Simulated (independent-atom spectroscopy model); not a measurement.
Simulated: angle-resolved photoelectron peak ratio of a uniform film on a substrate, with effective attenuation lengths from TPP-2M inelastic mean free paths (nominal band gaps) corrected for elastic scattering by the single-scattering albedo, Dirac-Hartree-Slater cross sections, magic-angle geometry in the dipole approximation. Angles are from the surface normal. Film LiF (2.58 g/cm³) on MgO (3.58 g/cm³), photon energy 1486.7 eV, peaks F 1s (film) and Mg 1s (substrate).

Attenuation lengths: 2.96 nm for the film peak in the film, 0.955 nm for the substrate peak in the film and 0.545 nm in the substrate.

Problem. The model is R = R∞·[1 − exp(−d/(L_f cos θ))]/exp(−d/(L_s cos θ)), with L_f and L_s the lengths of the film and substrate peaks in the film, and R∞ = 2.353 the ratio of the two bulk signals. How thick is the film?

```
emission angle (°)  film/substrate ratio
                 0                  9.37
                10                  9.79
                20                  11.2
                30                  14.3
                40                  21.2
                45                  28.0
                50                  39.7
                55                  62.6
```

Solution. d = 2.0 nm. At normal emission 1 − exp(−d/L_f) = 0.491 and exp(−d/L_s) = 0.123, which gives R ≈ 9.37.
